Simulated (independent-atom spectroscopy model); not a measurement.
Simulated: specular X-ray reflectivity by Parratt recursion with Névot-Croce roughness and Henke factors; no beam divergence or background; θ is the grazing angle of incidence, not 2θ. Photon energy 8047.8 eV (λ = 1.5406 Å).

Problem. A film of Al lies on Al₂O₃ (density 3.95 g/cm³, roughness 0.52 nm). What thickness, density and surface roughness give this curve?

(θ (°), log₁₀ R): (0.070, -0.01), (0.090, -0.01), (0.110, -0.01), (0.130, -0.01), (0.150, -0.01), (0.170, -0.02), (0.190, -0.03), (0.210, -0.05), (0.230, -0.23), (0.250, -0.13), (0.270, -0.20), (0.290, -0.46), (0.310, -0.76), (0.330, -1.39), (0.350, -2.95), (0.370, -1.58), (0.390, -1.49), (0.410, -1.85), (0.430, -3.22), (0.450, -2.44), (0.470, -2.00), (0.490, -2.06), (0.510, -2.54), (0.530, -4.02), (0.550, -2.70), (0.570, -2.39), (0.590, -2.48), (0.610, -2.98), (0.630, -4.20), (0.650, -3.04), (0.670, -2.73), (0.690, -2.80), (0.710, -3.26), (0.730, -4.44), (0.750, -3.39), (0.770, -3.04), (0.790, -3.07), (0.810, -3.46), (0.830, -4.56), (0.850, -3.76)

Solution. The curve was made with thickness 41.2 nm, density 2.36 g/cm³ and roughness 0.47 nm. In a fit the fringe spacing fixes the thickness, the fringe contrast the density (the film is lighter than the substrate, whose critical angle can dominate), and the decay at high angle the roughness. Three successive clear minima on this grid, from 0.63° to 0.83°, give λ/(2Δsin θ) ≈ 44 nm without a refraction correction.
